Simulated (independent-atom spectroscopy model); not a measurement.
X-ray reflectivity of LiNbO₃ / Al₂O₃

Model calculation of the specular X-ray reflectivity by Parratt recursion with Névot-Croce roughness and Henke factors; no beam divergence or background; θ is the grazing angle of incidence, not 2θ. Photon energy 6930.3 eV; layers from the top.

| layer | density (g/cm³) | thickness (nm) | roughness of its top (nm) |
| --- | --- | --- | --- |
| LiNbO₃ | 4.53 | 6.66 | 0.2 |
| Al₂O₃ | 3.95 | substrate | 0.44 |

```
θ (°)  log₁₀ R
  0.1    -0.01
 0.15    -0.02
  0.2    -0.03
 0.25    -0.04
  0.3    -0.07
 0.35    -0.55
  0.4    -1.01
 0.45    -1.30
  0.5    -1.54
 0.55    -1.75
  0.6    -1.95
 0.65    -2.14
  0.7    -2.31
 0.75    -2.48
  0.8    -2.63
 0.85    -2.77
  0.9    -2.88
 0.95    -2.98
    1    -3.06
 1.05    -3.13
  1.1    -3.19
 1.15    -3.26
  1.2    -3.32
 1.25    -3.40
  1.3    -3.47
 1.35    -3.56
  1.4    -3.64
 1.45    -3.73
  1.5    -3.81
 1.55    -3.89
  1.6    -3.96
 1.65    -4.02
  1.7    -4.07
 1.75    -4.11
  1.8    -4.15
 1.85    -4.18
  1.9    -4.22
 1.95    -4.26
    2    -4.31
 2.05    -4.36
  2.1    -4.42
 2.15    -4.48
  2.2    -4.54
 2.25    -4.60
  2.3    -4.65
 2.35    -4.70
  2.4    -4.75
 2.45    -4.78
  2.5    -4.82
 2.55    -4.85
```

The reflectivity stays below one half from 0.35° on. Away from its ends the grid shows no minima deeper than 0.02 in log₁₀ R, and log₁₀ R is -4.8 at 2.55°.
